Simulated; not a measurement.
HfSi$_{2}$ (C49 type, space group Cmcm)

```yaml
crystal:
  lattice:
    - [1.82513, -7.17483, 0.00000]
    - [1.82513, 7.17483, 0.00000]
    - [0.00000, 0.00000, 3.63523]
  atoms:
    - { symbol: Si, position: [0.94476, 0.05524, 0.75000] }
    - { symbol: Si, position: [0.05524, 0.94476, 0.25000] }
    - { symbol: Si, position: [0.24986, 0.75014, 0.75000] }
    - { symbol: Si, position: [0.75014, 0.24986, 0.25000] }
    - { symbol: Hf, position: [0.60474, 0.39526, 0.75000] }
    - { symbol: Hf, position: [0.39526, 0.60474, 0.25000] }
```

In each cell atom 6 (Hf, nearest neighbour Si at 2.672 Å; its periodic images, 3.6 Å or more away, move with it) moves by s·(0.683, -0.266, -0.680) (towards the nearest neighbour), the rest being held.

Computed with PBEsol (plane waves to 420 eV, PAW, scalar-relativistic). k mesh 11×11×10 (Γ-centred), Fermi-Dirac smearing 0.05 eV. E stands for the smeared free energy. Left out: 3 of 11 points, with atoms too close for the PAW data. With partly filled bands, energies and forces of such displacements shift with the k mesh and the smearing. HfSi2 is run without spin polarisation. HfSi2 was relaxed with its symmetry unable to fall. Relaxed HfSi2 has the space group of a phase filed in the COD or a table of measured cells, and wasn't matched to it further. Spin-orbit coupling is left out, though Hf is heavy. The zero of ΔE is the undisplaced structure.

The scan covers s from -0.640 to 0.480 Å in 8 points.

Is this a single well or a double well?

A single well with its minimum at or next to zero displacement.

Is the energy the same for displacements of ±0.480 Å, and if not, which side lies higher?

Not even: the positive side lies higher at ±0.480 Å. With its periodic images moving along, the atom's site symmetry in this cell is mm2.

What force acts on the atom along the line at s = -0.640 Å?

10.5 eV/Å.

What is the force constant k = d²E/ds² of this move at s = 0?

13.2 eV/Å².

(For displaced atoms, the force is minus the slope of the energy, and its curvature is a force constant, which sets phonon frequencies.)
